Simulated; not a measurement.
CmCo, relaxed from a CuAu-type start to space group Pm-3m (read at 0.02 Å)

Computed with an electronic-structure code (plane waves, PAW, 420 eV cutoff): PBEsol, scalar-relativistic, collinear spin, 10×10×10 k-mesh, Gaussian smearing of 0.05 eV. The datasets are the program's generated set soft_2.

```cif
data_structure
_symmetry_space_group_name_H-M 'Pm-3m'
_symmetry_Int_Tables_number 221
_cell_length_a 3.3317
_cell_length_b 3.3317
_cell_length_c 3.3317
_cell_angle_alpha 90.000
_cell_angle_beta 90.000
_cell_angle_gamma 90.000
_cell_volume 36.98
loop_
_atom_site_label
_atom_site_type_symbol
_atom_site_symmetry_multiplicity
_atom_site_Wyckoff_symbol
_atom_site_fract_x
_atom_site_fract_y
_atom_site_fract_z
_atom_site_occupancy
Cm1 Cm 1 a 0.00000 0.00000 0.00000 1
Co1 Co 1 b 0.50000 0.50000 0.50000 1
```

The structure was built from a prototype; whether the compound forms in it isn't claimed.

Magnetic state: ferrimagnetic, site spin moments Cm 6.62; Co -0.40 μB.

The pressure at this geometry is -3.3 GPa.

Problem. Which orbitals carry the states at the Fermi level, and how many states are there?

Solution. Within 0.1 eV of it: Co 3d 59 %, Cm 6d 20 %, Cm 5f 11 % (shares among the projected shells; no valence p shell of Co is among them; no valence p shell of Cm is among them). The density of states at the Fermi level is about 1.4 states/eV per cell, averaged over 0.3 eV.

Density of states (tetrahedra, averaged over 0.5 eV; states/eV per cell of 2 atoms; energy in eV from the Fermi level; projections on Löwdin-orthogonalised atomic orbitals, summed over sites):

| E | total | Cm 5f up | Cm 5f down | Co 3d down | Co 3d up | Cm 6d up |
| --- | --- | --- | --- | --- | --- | --- |
| -5.60 | 0.1 | 0.0 | 0.0 | 0.0 | 0.0 | 0.0 |
| -5.10 | 0.2 | 0.0 | 0.0 | 0.0 | 0.0 | 0.0 |
| -4.60 | 0.2 | 0.0 | 0.0 | 0.0 | 0.0 | 0.0 |
| -4.10 | 0.4 | 0.0 | 0.0 | 0.0 | 0.0 | 0.1 |
| -3.60 | 1.1 | 0.1 | 0.0 | 0.1 | 0.1 | 0.4 |
| -3.10 | 2.5 | 0.9 | 0.0 | 0.2 | 0.4 | 0.4 |
| -2.60 | 8.2 | 5.6 | 0.0 | 0.7 | 0.6 | 0.4 |
| -2.10 | 7.8 | 5.6 | 0.1 | 1.1 | 0.3 | 0.3 |
| -1.60 | 4.6 | 0.7 | 0.1 | 1.8 | 0.9 | 0.4 |
| -1.10 | 6.9 | 0.4 | 0.2 | 3.7 | 1.7 | 0.4 |
| -0.60 | 4.3 | 0.4 | 0.1 | 0.7 | 2.5 | 0.3 |
| -0.10 | 2.0 | 0.1 | 0.1 | 0.2 | 1.1 | 0.1 |
| 0.40 | 1.9 | 0.0 | 0.4 | 0.2 | 0.5 | 0.2 |
| 0.90 | 2.8 | 0.0 | 1.2 | 0.2 | 0.5 | 0.4 |
| 1.40 | 8.4 | 0.0 | 6.5 | 0.3 | 0.3 | 0.5 |
| 1.90 | 5.6 | 0.0 | 4.0 | 0.2 | 0.3 | 0.6 |
| 2.40 | 2.1 | 0.0 | 0.6 | 0.2 | 0.1 | 0.4 |
| 2.90 | 1.8 | 0.0 | 0.2 | 0.1 | 0.1 | 0.7 |
| 3.40 | 1.0 | 0.0 | 0.1 | 0.0 | 0.0 | 0.4 |
| 3.90 | 1.5 | 0.0 | 0.1 | 0.0 | 0.0 | 0.5 |

Without a U the 5f levels of Cm lie too near the Fermi level, so their share of the states there, and what hangs on it, is overstated. For elements this heavy, spin–orbit coupling would shift levels and gaps; it isn't included here. The run wasn't fully tested for a lower electronic state. Site moments are of spin, integrated over atomic spheres. The antiparallel order was set by the start and isn't a prediction.

Time and hardware: the run behind this (2 atoms in its input, 2 SCF iterations) needed 7 s (wall time) on 4 threads (processor not recorded). The program was a development build.
